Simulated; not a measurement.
Ge in space group Fd-3m (No. 227; Ge on 8b, Ge on 32e, Ge on 96g) at seven volumes, PBEsol (plane waves, PAW), atoms relaxed at each in a fixed cubic cell. The structure is the empty type-II clathrate framework, not diamond-type germanium. One row is withheld.

```csv
V (Å³/atom),P (GPa)
23.709,6.99
24.490,4.25
25.272,?
26.054,0.00
26.835,-1.63
27.617,-3.00
28.398,-4.14
```

### Question
Fit the shown pressures and predict the withheld one.

### Answer
Third-order Birch–Murnaghan: P = (3/2)B₀(x^(7/2) − x^(5/2))[1 + (3/4)(B′ − 4)(x − 1)] with x = (V₀/V)^(2/3). Least squares on the six rows gives V₀ = 26.054 Å³/atom, B₀ = 59.11 GPa, B′ = 4.80. At V = 25.272, x = 1.0205 and P = 1.94 GPa. The run itself gave 1.94 GPa.

The workflow started from a Materials Project entry (that database holds measured and hypothetical structures alike). Symmetry was held in the PBEsol relaxation; its stability against distortions is not shown here.

Potentials: the earlier of the program's two PAW sets. The files were generated under PBE; for other functionals the program regenerates the frozen cores, and for LDA and PBEsol the local potential too.
